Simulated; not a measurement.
BN (NiAs type), relaxed and computed with several functionals (plane waves, PAW).

| functional | a (Å) | c (Å) | V (Å³/atom) | gap (eV) | B₀ by P(V) fit (GPa) |
|---|---|---|---|---|---|
| PBE | 2.500 | 4.022 | 5.44 | 1.48 | 369 |
| HSE06 | 2.471 | 3.986 | 5.27 | 2.68 | 416 |
| PBEsol | ___ | ___ | ___ | ___ | ___ |

Problem. Complete the blanks.

Solution. 
- PBEsol, a (Å): 2.483
- PBEsol, c (Å): 4.004
- PBEsol, V (Å³/atom): 5.35
- PBEsol, gap (eV): 1.56
- PBEsol, B₀ by P(V) fit (GPa): 388

Not the usual ambient phase: BN, NiAs type. Unstable at this level: BN, NiAs type with PBE; BN, NiAs type with PBEsol. All cells were relaxed under the symmetry of their starts (and spin orders); stability against distortions was not tested throughout.

Potentials: the later of the program's two PAW sets.

The program is a plane-wave DFT code.
